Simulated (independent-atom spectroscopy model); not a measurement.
## Simulated characterisation of ErSiCu

Density 7.979 g/cm³ (from a cell in the Crystallography Open Database); formula mass 259 g/mol; mass fractions Er 64.6 %, Si 10.8 %, Cu 24.5 %.

**Neutron scattering length density.** Computed from tabulated neutron scattering lengths and cross sections; absorption goes as the wavelength, and magnetic scattering is left out. The compound holds a resonant absorber, so the scattering length and the 1/v rule are uncertain.

Wavelength 4 Å.

```
Scattering length density                                : 3.65 × 10⁻⁶ Å⁻²
Absorption coefficient                                   : 6.73 cm⁻¹
Incoherent coefficient                                   : 0.0307 cm⁻¹
N × coherent cross section (no crystal structure)        : 0.321 cm⁻¹
1/e length, absorption and incoherent                    : 1.48 mm
X-ray scattering length density at Cu Kα (rₑNΣf₁, Henke) : 52.2 × 10⁻⁶ Å⁻²
```

**Ion backscattering.** Calculated for a thin film: kinematic factor at the mean atomic weight, Rutherford cross section in the laboratory frame with L'Ecuyer screening, area = atoms × cross section. Energy loss, isotope splitting and nuclear resonances are left out, resolution is ideal, and atoms about as light as the ion give no peak.

Conditions: 2.3 MeV ⁴He ions, scattering angle 170°.

| energy (keV) | assignment | relative intensity | kinematic factor | cross section (b/sr) |
| --- | --- | --- | --- | --- |
| 1301 | Si | 4.1 | 0.5657 | 0.187 |
| 1791 | Cu | 18.2 | 0.7785 | 0.827 |
| 2092 | Er | 100.0 | 0.9094 | 4.54 |
